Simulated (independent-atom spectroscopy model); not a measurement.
Simulated ion backscattering from a thin film (Rutherford cross sections with L'Ecuyer screening, mean atomic weights, no energy loss or resonances); ideal resolution, and atoms about as light as the ion give no peak. Conditions: 2.3 MeV ⁴He ions, scattering angle 120°.

Q: Which composition gives this spectrum?

```csv
energy (keV),relative intensity
711,0.33
1874,42.1
2136,100.0
```

In this model the signal per atom, relative to the largest, is 0.00490 for the peak at 711, 0.181 for the peak at 1874, 1.00 for the peak at 2136.

A. DyNi₂B₂
B. Dy₃Ni₇B₂
C. DyNi₁₂B₆
D. Dy₂Ni₃B₆

A: B. Assignments: 711 B, 1874 Ni, 2136 Dy. Intensity over signal per atom gives B 0.33/0.00490 ≈ 67, Ni 42.1/0.181 ≈ 230, Dy 100.0/1.00 ≈ 100, in the ratio 2 : 7 : 3.
